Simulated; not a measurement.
Nb₂SiN:
Space group P6₃/mmc (No. 194); a = 3.1948 Å, b = 3.1948 Å, c = 12.1617 Å, α = 90.00°, β = 90.00°, γ = 120.00°

```csv
atom,site,symmetry,x,y,z
Si,2d,-6m2,0.6667,0.3333,0.2500
Nb,4f,3m.,0.3333,0.6667,0.0937
N,2a,-3m.,0.0000,0.0000,0.0000
```

Relaxed with PBEsol.

**Question.** Which orbitals make up the states near the Fermi level in DFT-PBEsol with PAW potentials?

**Answer.** Within 0.5 eV of the Fermi level: Nb 4d 73 %, Si 3p 13 %, N 2p 8 %. Projections are on Löwdin-orthogonalised atomic valence shells; empty p or d shells of many metals are not among them.

**Question.** Tabulate the density of states.

**Answer.** States/eV per cell of 8 atoms, in 0.25 eV bins, energy from the Fermi level.

| E (eV) | total | Nb 4d | N 2p | Si 3p |
|---|---|---|---|---|
| -7.85 | 1.99 | 0.63 | 0.34 | 0.12 |
| -7.60 | 2.37 | 0.81 | 0.43 | 0.10 |
| -7.35 | 4.08 | 1.40 | 1.37 | 0.17 |
| -7.10 | 5.97 | 1.90 | 2.63 | 0.22 |
| -6.85 | 4.92 | 1.52 | 2.36 | 0.14 |
| -6.60 | 3.18 | 1.09 | 1.60 | 0.07 |
| -6.35 | 9.40 | 3.20 | 5.36 | 0.11 |
| -6.10 | 13.31 | 4.19 | 7.91 | 0.20 |
| -5.85 | 7.41 | 1.87 | 4.73 | 0.20 |
| -5.60 | 0.00 | 0.00 | 0.00 | 0.00 |
| -5.35 | 0.00 | 0.00 | 0.00 | 0.00 |
| -5.10 | 0.01 | 0.00 | 0.00 | 0.00 |
| -4.85 | 0.34 | 0.09 | 0.02 | 0.20 |
| -4.60 | 1.56 | 0.58 | 0.09 | 0.76 |
| -4.35 | 2.82 | 1.08 | 0.21 | 1.31 |
| -4.10 | 3.55 | 1.73 | 0.20 | 1.32 |
| -3.85 | 4.60 | 3.20 | 0.08 | 1.01 |
| -3.60 | 7.15 | 4.49 | 0.22 | 2.03 |
| -3.35 | 4.44 | 2.14 | 0.27 | 1.63 |
| -3.10 | 6.77 | 3.08 | 0.42 | 2.71 |
| -2.85 | 6.74 | 3.60 | 0.34 | 2.28 |
| -2.60 | 3.25 | 2.25 | 0.11 | 0.70 |
| -2.35 | 2.15 | 1.68 | 0.05 | 0.32 |
| -2.10 | 2.14 | 1.74 | 0.04 | 0.28 |
| -1.85 | 2.18 | 1.72 | 0.05 | 0.33 |
| -1.60 | 3.24 | 2.45 | 0.10 | 0.56 |
| -1.35 | 4.04 | 3.17 | 0.12 | 0.61 |
| -1.10 | 4.60 | 3.59 | 0.17 | 0.67 |
| -0.85 | 3.14 | 2.21 | 0.21 | 0.56 |
| -0.60 | 2.84 | 1.99 | 0.22 | 0.48 |
| -0.35 | 3.22 | 2.36 | 0.22 | 0.49 |
| -0.10 | 3.59 | 2.62 | 0.27 | 0.52 |
| 0.15 | 4.28 | 3.20 | 0.32 | 0.54 |
| 0.40 | 4.37 | 3.17 | 0.45 | 0.46 |
| 0.65 | 5.29 | 3.82 | 0.66 | 0.44 |
| 0.90 | 4.94 | 3.77 | 0.44 | 0.37 |
| 1.15 | 6.42 | 5.00 | 0.57 | 0.39 |
| 1.40 | 7.27 | 5.84 | 0.60 | 0.40 |
| 1.65 | 6.47 | 5.20 | 0.50 | 0.42 |
| 1.90 | 5.98 | 4.61 | 0.42 | 0.53 |
| 2.15 | 5.79 | 4.39 | 0.42 | 0.54 |
| 2.40 | 6.05 | 4.40 | 0.44 | 0.69 |
| 2.65 | 5.11 | 3.43 | 0.49 | 0.68 |
| 2.90 | 5.41 | 3.40 | 0.57 | 0.78 |
| 3.15 | 6.51 | 4.30 | 0.62 | 0.77 |
| 3.40 | 7.38 | 4.88 | 0.72 | 0.81 |
| 3.65 | 6.13 | 3.80 | 0.76 | 0.51 |
| 3.90 | 5.91 | 3.27 | 0.68 | 0.47 |
| 4.15 | 6.75 | 3.58 | 0.65 | 0.64 |
| 4.40 | 4.29 | 2.11 | 0.39 | 0.46 |
| 4.65 | 4.90 | 2.32 | 0.40 | 0.66 |

Space group P6_3/mmc. The start of the workflow was typed in or built on a structure type; neither database checked (COD, Materials Project) lists it. Its standing as an ambient phase is unchecked. The cell was relaxed with PBEsol under the symmetry of its start; its stability against distortions is not shown here. The workflow began spin-polarised and lost its moments. Scalar-relativistic: spin–orbit coupling is off unless named, which matters more the heavier the elements.

Potentials: the earlier of the program's two PAW sets. The files were generated under PBE; for other functionals the program regenerates the frozen cores, and for LDA and PBEsol the local potential too.
